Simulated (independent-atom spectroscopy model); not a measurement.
Zr₂Al₃: microprobe k-ratios

Material: Zr₂Al₃, density 4.709 g/cm³ (from a DFT-relaxed cell). k-ratios are calculated against notional pure-element standards by Monte Carlo with 8000 tracks; absorption is included, secondary fluorescence is not, and H to Be give no line.

Beam 25 keV at normal incidence, take-off angle 40°.

```tsv
line	mass share (%)	k-ratio	k / mass fraction	escaping fraction	mean depth (nm)
Zr Lα	69.3	0.531	0.77	0.52	890
Al Kα	30.7	0.218	0.71	0.49	910
```

Run: 1.4 s of CPU time on 1 thread of Intel(R) Xeon(R) Processor @ 2.60GHz (shared host), peak memory 0.87 GiB. The time includes the standards where they had not yet been cached.
